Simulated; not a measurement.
Consider the following.

CoNiN2:
```cif
data_CoN2Ni
_chemical_formula_sum 'Co1 Ni1 N2'
_space_group_name_H-M_alt 'P 1'
_space_group_IT_number 1
_cell_length_a 5.91633
_cell_length_b 5.91633
_cell_length_c 5.91633
_cell_angle_alpha 26.267
_cell_angle_beta 26.267
_cell_angle_gamma 26.267
loop_
_space_group_symop_operation_xyz
  'x, y, z'
loop_
_atom_site_label
_atom_site_type_symbol
_atom_site_fract_x
_atom_site_fract_y
_atom_site_fract_z
_atom_site_occupancy
Co1 Co 0.50000 0.50000 0.50000 1
Ni1 Ni 0.00000 0.00000 0.00000 1
N1 N 0.89630 0.89630 0.89630 1
N2 N 0.10370 0.10370 0.10370 1
```

This is the PBEsol-relaxed structure.

### Question
All from PBEsol (plane waves, PAW), unless another level is named. Give the electronic character.

### Answer
metallic (no gap).

### Question
And the formation energy from the elements (no fitted shifts)?

### Answer
0.34 eV/atom.

### Question
Predict the density of states at the Fermi level.

### Answer
1.2 states/eV per atom (mean over ±0.08 eV).

Space group R-3m. The start of the workflow was typed in or built on a structure type; neither database checked (COD, Materials Project) lists it. Whether it is the stable phase at ambient conditions was not checked. The PBEsol relaxation kept the symmetry of its start; its stability against distortions is not shown here. The workflow began spin-polarised and lost its moments. Its formation energy is positive at this level, so the cell may be metastable or incomplete. The program gave a warning on the electronic state, which may not be the lowest. The references are the lowest solids computed at this level, not always the standard phases (solids in place of the gases).

Potentials: the later of the program's two PAW sets.
